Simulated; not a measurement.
## Property card for CaO

CaO:
```
CELL_PARAMETERS angstrom
      0.00000     2.58965     2.58965
      2.58965     0.00000     2.58965
      2.58965     2.58965     0.00000
ATOMIC_POSITIONS crystal
  Ca 0.00000 0.00000 0.00000
  O  0.25000 0.25000 0.25000
```

Space group F-43m (No. 216), zinc blende; conventional cell a = b = c = 5.179 Å, α = β = γ = 90.00°.

Method: the unnamed program at the PBEsol level (PAW). Geometry: relaxed at this level of theory. Other levels are named where they apply.

**Cell and energy**

```
Item                                                           Result
-----------------------------------------------------  --------------
Volume per atom                                              17.37 Å³
Density                                                    2.68 g/cm³
Formation energy from the elements (no fitted shifts)  -2786 meV/atom
```

**Electronic structure**

```
Quantity                                                Value
----------------------------------------  -------------------
Band gap                                   3.27 eV (indirect)
Valence-band maximum                                     at W
Conduction-band minimum                                  at Γ
Smallest direct gap on the standard path              3.93 eV
Electron effective mass                   0.42 mₑ (isotropic)
HSE06 gap on the PBEsol cell                          4.81 eV
```

**Mechanics**

```
Property                                                                                     Result
-----------------------------------------------------------  --------------------------------------
Bulk modulus (Birch–Murnaghan fit)                                                         81.8 GPa
Pressure derivative B′                                                                          4.1
Elastic constants (relaxed ions, GPa)                            C11 = 92.1, C12 = 76.7, C44 = 37.1
Mechanical stability                                         stable (all eigenvalues of C positive)
Hill bulk and shear moduli                                                        81.8 and 20.0 GPa
Young's modulus                                                                            55.4 GPa
Poisson's ratio                                                                                0.39
Debye temperature from the elastic constants                                                  355 K
Piezoelectric stress constants (proper, relaxed ions, C/m²)                  e14 = e25 = e36 = 0.44
```

**Dielectric response**

```
Property                                                                Value
--------------------------------------------------------  -------------------
Electronic dielectric constant ε∞ (DFPT)                                 3.34
Static dielectric constant ε0 (ions relaxed, cell fixed)                 7.07
Born charges (a third of the trace)                       Ca +2.09, O -2.09 e
Largest static χ(2) component                                         16 pm/V
```

**Phonons**

```
Item                                                                      Result
--------------------------------------------------  ----------------------------
Highest zone-centre frequency (without LO–TO term)                     11.42 THz
Zone-centre stability                                     no imaginary mode at Γ
Dynamical stability on the path                     stable (no imaginary branch)
Zero-point energy                                                  54.6 meV/atom
Vibrational entropy at 300 K                             21.8 J/(K·mol of atoms)
```

The start of the workflow was typed in or built on a structure type; neither database checked (COD, Materials Project) lists it. It is not the phase usual at ambient conditions (space group No. 225). The PBEsol relaxation kept the symmetry of its start. Signs of piezoelectric constants follow the polarity of the cell as given. The references are the lowest solids computed at this level, not always the standard phases (solids in place of the gases).

Potentials: the earlier of the program's two PAW sets. The files were generated under PBE; for other functionals the program regenerates the frozen cores, and for LDA and PBEsol the local potential too.
